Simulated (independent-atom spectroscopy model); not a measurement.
# X-ray reflectivity of Au / InP

Model calculation of the specular X-ray reflectivity by Parratt recursion with Névot-Croce roughness and Henke factors; no beam divergence or background; θ is the grazing angle of incidence, not 2θ. Photon energy 8047.8 eV; layers from the top.

```
layer  density (g/cm³)  thickness (nm)  roughness of its top (nm)
   Au            16.75            2.13                       0.14
  InP             4.81       substrate                       0.71
```

```
θ (°)  log₁₀ R
  0.1    -0.02
 0.15    -0.04
  0.2    -0.05
 0.25    -0.08
  0.3    -0.20
 0.35    -0.47
  0.4    -0.65
 0.45    -0.79
  0.5    -0.92
 0.55    -1.04
  0.6    -1.15
 0.65    -1.25
  0.7    -1.35
 0.75    -1.45
  0.8    -1.55
 0.85    -1.65
  0.9    -1.74
 0.95    -1.84
    1    -1.94
 1.05    -2.04
  1.1    -2.13
 1.15    -2.23
  1.2    -2.33
 1.25    -2.43
  1.3    -2.53
 1.35    -2.63
  1.4    -2.73
 1.45    -2.83
  1.5    -2.93
 1.55    -3.02
  1.6    -3.11
 1.65    -3.20
  1.7    -3.28
 1.75    -3.36
  1.8    -3.43
 1.85    -3.50
  1.9    -3.56
 1.95    -3.62
    2    -3.67
 2.05    -3.71
  2.1    -3.75
 2.15    -3.79
  2.2    -3.83
 2.25    -3.86
  2.3    -3.90
 2.35    -3.93
  2.4    -3.97
 2.45    -4.00
  2.5    -4.03
 2.55    -4.07
  2.6    -4.10
 2.65    -4.14
  2.7    -4.17
 2.75    -4.21
  2.8    -4.24
 2.85    -4.28
  2.9    -4.31
 2.95    -4.35
    3    -4.38
 3.05    -4.42
```

The reflectivity stays below one half from 0.35° on. Away from its ends the grid shows no minima deeper than 0.02 in log₁₀ R, and log₁₀ R is -4.4 at 3.05°.
